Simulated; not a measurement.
Monolayer Mo$_{2}$CCl$_{2}$ (M2XT2 MXene (hcp sites)-type, P-3m1 in the vacuum cell, 5 atoms) under equal strain ε along x and y, atoms relaxed, plane-wave PAW r²SCAN+D4. Strained cells keep size and symmetry, so buckling is not allowed; words on stability below refer to the unstrained layer.

| ε (%) | tension xx (N/m) |
|---|---|
| -4 | -14.75 |
| -2 | -6.88 |
| 0 | 0.00 |
| 2 | ? |
| 4 | 10.14 |

**Question.** Fit the shown tensions and predict the withheld one.

**Answer.** A parabola gives σ = -0.04 + 311.4ε + (-1422)ε² N/m, whose slope estimates C11 + C12. At ε = 0.02 that is 5.62 N/m. The run itself gave 5.63 N/m.

The layer was typed in or built on a layer type; whether it exists free-standing was not checked. Symmetry was held in the r²SCAN+D4 relaxation; whether a distortion lowers the energy is not shown. No spin polarisation was allowed.

Potentials: the later of the program's two PAW sets.
